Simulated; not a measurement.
**Fr (bcc)**

The computed numbers are results of PBE, scalar-relativistic (no spin polarisation) in a plane-wave PAW code at 600 eV, Γ-centred 10×10×10 mesh, 0.05 eV Gaussian smearing. The datasets are the program's generated set soft_2.

```
Fr
1.0
    -3.32982    3.32982    3.32982
     3.32982   -3.32982    3.32982
     3.32982    3.32982   -3.32982
Fr
1
Direct
  0.00000 0.00000 0.00000
```

At this volume the pressure is -0.29 GPa; it isn't quite the equilibrium of this level of theory.

Path: Γ–H–N–Γ–P–H | P–N, with Γ = (0.000, 0.000, 0.000), H = (0.500, -0.500, 0.500), N = (0.000, 0.000, 0.500), P = (0.250, 0.250, 0.250) in reciprocal vectors of the calculation's cell.

Problem. Is it a metal or an insulator, and if it has a gap, where are the band edges on this path?

Solution. A metal: bands cross the Fermi level.

Levels between -5 and 3 eV from the Fermi level at the path's named points:
| point | below E_F (eV) | above E_F (eV) |
| --- | --- | --- |
| Γ | -1.55 | 2.56 2.56 2.56 |
| H |  | 0.89 0.89 2.71 2.71 2.71 |
| N |  | 0.02 0.94 1.77 2.94 |
| P |  | 1.11 1.11 1.11 1.51 |

With 19 valence electrons in the calculation's cell and no magnetic order, the bands, two electrons each, can't all be full or empty: band theory demands a metal.

For elements this heavy, spin–orbit coupling would shift levels and gaps; it isn't included here.

Run time: a run of the PBE single point behind this needed 2.7 s (wall time) on 8 threads (processor not recorded). The program was a development build.
